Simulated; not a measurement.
**Stress against strain in Li$_{2}$Pt**

```yaml
crystal:
  lattice:
    - [4.18600, 0.00000, 0.00000]
    - [-2.09300, 3.62518, 0.00000]
    - [0.00000, 0.00000, 2.66100]
  atoms:
    - { symbol: Li, position: [0.33333, 0.66667, 0.50000] }
    - { symbol: Li, position: [0.66667, 0.33333, 0.50000] }
    - { symbol: Pt, position: [0.00000, 0.00000, 0.00000] }
```

Atoms are numbered in the order listed.

The geometry is COD entry 1523301, unchecked; take it as a test cell.

Spin–orbit coupling is left out, though it moves levels of the heavy atoms by tenths of an eV or more.

Method: DFT, LDA, all-electron LAPW, scalar-relativistic.

The runs use a Γ-centred 9×9×12 k mesh, Fermi–Dirac smearing of 0.03 eV, basis error target 1 meV/atom, no spin polarisation.

The strain is applied along the Cartesian axes of the cell as listed (γ is the engineering shear, twice εxy = εyz = εzx). Fractional coordinates are held (clamped ions).

σ is the change of stress from the unstrained cell, whose pressure is -4.41 GPa (positive in compression); in σ tension is positive, so slopes are stress–strain coefficients at that pressure. In a metal the k mesh adds noise.

Only quantities that a quadratic follows smoothly over the whole series are listed; rougher ones are left out.

```tsv
γ	σxy (GPa)	σyz (GPa)
-0.0200	-0.73	-0.35
-0.0100	-0.36	-0.17
0.0000	0.00	0.00
0.0200	0.68	0.31
```

Problem. Fit the series and read off the stiffness at zero strain.

Solution. Least-squares fits y = p0 + p1 x + p2 x² to the rows give σxy (GPa): p1 = 35.3, p2 = -61; σyz (GPa): p1 = 16.5, p2 = -50.

Problem. One run, at γ = 0.0100, is withheld. Predict its row.

Solution. The fits give 0.35, 0.16; the run gave 0.35, 0.16.

Cost: 5 timed runs behind this (inputs of 3 atoms) took 46 to 82 s of wall time each (median 80 s), on one thread of Arm Neoverse V1 or Intel Xeon 6975P-C (Granite Rapids). Launch command: `dft run input.yaml --threads 1 --pin off --max-ram 4096MiB --backend cpu --events-out ev --progress --plain --runs-dir out`. The hosts were shared with other jobs. The program was a development build.
